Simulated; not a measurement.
Ba2Ti2N3F3:
Space group P-4m2 (No. 115); a = 4.071 Å, b = 4.071 Å, c = 8.538 Å, α = 90.00°, β = 90.00°, γ = 90.00°

```json
[
 {"atom": "Ba", "site": "1b", "symmetry": "-4m2", "x": "0.5000", "y": "0.5000", "z": "0.0000"},
 {"atom": "Ti", "site": "2e", "symmetry": "2mm.", "x": "0.0000", "y": "0.0000", "z": "0.2787"},
 {"atom": "F", "site": "2g", "symmetry": "2mm.", "x": "0.0000", "y": "0.5000", "z": "0.2352"},
 {"atom": "N", "site": "2g", "symmetry": "2mm.", "x": "0.5000", "y": "0.0000", "z": "0.2516"},
 {"atom": "F", "site": "1a", "symmetry": "-4m2", "x": "0.0000", "y": "0.0000", "z": "0.0000"},
 {"atom": "Ba", "site": "1c", "symmetry": "-4m2", "x": "0.5000", "y": "0.5000", "z": "0.5000"},
 {"atom": "N", "site": "1d", "symmetry": "-4m2", "x": "0.0000", "y": "0.0000", "z": "0.5000"}
]
```

Relaxed at zero pressure with plane-wave PAW PBE.

### Question
The volume is raised by 6 % and shape and atoms relax at that volume. What pressure results, and how do the axes share the change?

### Answer
-5.4 GPa; a 1.4 %, b 1.4 %, c 3.2 %; the energy rises by 15 meV/atom.

### Question
The gap sampled on the k-mesh is 1.39 eV before. And after?

### Answer
1.34 eV.

### Question
Give the new structure.

### Answer

Space group P-4m2 (No. 115); a = b = 4.126 Å, c = 8.807 Å, α = β = γ = 90.00°

| atom | site | symmetry | x | y | z |
|---|---|---|---|---|---|
| Ba | 1b | -4m2 | 0.5000 | 0.5000 | 0.0000 |
| Ti | 2e | 2mm. | 0.0000 | 0.0000 | 0.2841 |
| F | 2g | 2mm. | 0.0000 | 0.5000 | 0.2396 |
| N | 2g | 2mm. | 0.5000 | 0.0000 | 0.2566 |
| F | 1a | -4m2 | 0.0000 | 0.0000 | 0.0000 |
| Ba | 1c | -4m2 | 0.5000 | 0.5000 | 0.5000 |
| N | 1d | -4m2 | 0.0000 | 0.0000 | 0.5000 |

The phase is kept; no other phase was compared at this pressure.

The start of the workflow was typed in or built on a structure type; neither database checked (COD, Materials Project) lists it. Whether it is the stable phase at ambient conditions was not checked. The PBE relaxation kept the symmetry of its start; its stability against distortions is not shown here. The workflow began spin-polarised and lost its moments. Spin–orbit coupling is left out wherever it is not named.

Potentials: the earlier of the program's two PAW sets.
